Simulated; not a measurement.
Ag:
```yaml
crystal:
  lattice:
    - [2.86838, 0.00000, 0.00000]
    - [-1.43419, 2.48409, 0.00000]
    - [0.00000, 0.00000, 4.68564]
  atoms:
    - { symbol: Ag, position: [0.33333, 0.66667, 0.25000] }
    - { symbol: Ag, position: [0.66667, 0.33333, 0.75000] }
```

Relaxed with PBEsol. Special points in fractions of this cell's reciprocal vectors: Γ (0.000, 0.000, 0.000); M (0.500, 0.000, 0.000); K (0.333, 0.333, 0.000); A (0.000, 0.000, 0.500); L (0.500, 0.000, 0.500); H (0.333, 0.333, 0.500).

Problem. List the band energies nearest the Fermi level at these points for the unnamed program at the PBEsol level (PAW).

Solution. In eV from the Fermi level; about four levels below and three above (degenerate sets whole), none deeper than 8.9 eV; … stands for higher levels left out; points with the same levels are listed once.

```tsv
k	below	above
Γ	-4.12 -4.12 -3.05 -3.05 -0.54	3.69 15.55 …
M	-3.85 -2.91 -2.85 -2.77	0.07 1.58 6.93
K	-4.03 -3.20 -3.20 -3.08	3.16 3.18 3.18
A	-3.38 -3.38 -3.38 -3.38	11.24 11.24 …
L	-3.12 -3.12 -2.82 -2.82	0.67 0.67 4.69 4.69
H	-4.07 -4.07 -3.01 -3.01	4.10 4.10 5.65 5.65
```

Space group P6_3/mmc (hcp (Mg type)). The workflow started from a Materials Project entry (that database holds measured and hypothetical structures alike); the Crystallography Open Database files this formula in space group No. 194, but the cells were not matched. It is not the phase usual at ambient conditions (space group No. 225). The cell was relaxed with PBEsol under the symmetry of its start; whether a distortion lowers the energy is not shown. No spin polarisation was allowed. Scalar-relativistic: spin–orbit coupling is off unless named, which matters more the heavier the elements.

Potentials: the earlier of the program's two PAW sets. The files were generated under PBE; for other functionals the program regenerates the frozen cores, and for LDA and PBEsol the local potential too.
